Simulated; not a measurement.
Method: r2SCAN, no spin polarisation; PAW, plane waves to 500 eV, 7×7×7 Γ-centred mesh, fermi-dirac occupations (width 0.0524 eV), atoms fixed.

Computed maps in the lattice plane spanned by a (left to right, 5.38 Å, 16 points from zero) and b (bottom to top, 5.38 Å, 16 points from zero), 90° apart, at height 0.000 along c. The fields are smooth PAW ones with compensation charges, not the true ones near nuclei.

Valence density. Digits on a logarithmic scale: 0 up to 0.03 e/Å³, each further digit a factor of 1.6, 9 from 1.3 e/Å³ up:
```
9995422101123599
9965433212234569
5554444323344455
3344554434455444
2234555555555432
1123456999654432
0123459999954321
0012359999953210
0123459999954321
1234456999654321
2234555555555432
3444554434455443
5554443323444455
9965432212334569
9995321101224599
9995321000123599
```

The cell is TiCuS2. Which atoms lie within 0.2 Å of this plane, and where (fractions of a and b)?

Cu at (0.00, 0.00), Ti at (0.50, 0.50). The whole cell:
```
CELL_PARAMETERS angstrom
0.00000 5.37616 0.00000
5.37616 0.00000 0.00000
2.68808 2.68808 -5.26367
ATOMIC_POSITIONS crystal
Cu 0.00000 0.00000 0.00000
Cu 0.75000 0.25000 0.50000
Ti 0.50000 0.50000 0.00000
Ti 0.25000 0.75000 0.50000
S 0.37500 0.39300 0.75000
S 0.60700 0.12500 0.25000
S 0.87500 0.85700 0.75000
S 0.14300 0.62500 0.25000
```

Origin: a known structure type with other elements, at an estimated volume, so it need not be a known compound. Caveats: many states at the Fermi level without spin polarisation, so a magnetic state may lie lower; atoms or cell far from equilibrium.

Timing: the run behind this (8 atoms in its input) needed 4.6 min (wall time) on one thread (processor not recorded). The program was a development build.
